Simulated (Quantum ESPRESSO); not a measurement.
Space group P6₃mc (No. 186); a = 3.9844 Å, b = 3.9844 Å, c = 6.5437 Å, α = 90.00°, β = 90.00°, γ = 120.00°

```json
[
 {"atom": "Al", "site": "2b", "symmetry": "3m.", "x": "0.3333", "y": "0.6667", "z": "0.0007"},
 {"atom": "As", "site": "2b", "symmetry": "3m.", "x": "0.3333", "y": "0.6667", "z": "0.3753"}
]
```

The PBEsol cell relaxed from Materials Project entry mp-8881 was given an isotropic strain of -0.5 % on all lattice vectors, and the atoms were relaxed again.

Task: What does norm-conserving PBE (stringent potentials; Quantum ESPRESSO, 104 Ry, scalar-relativistic) give for the electronic structure near the Fermi level?

Result: The PBE gap is indirect, 1.74 eV, from Γ to 20 % of the way from L to M; the smallest direct gap is 1.83 eV. Spin-orbit splittings are left out.

This is not the ordinary phase of the substance; no match was found in the copy of COD used, and its stability was not checked.
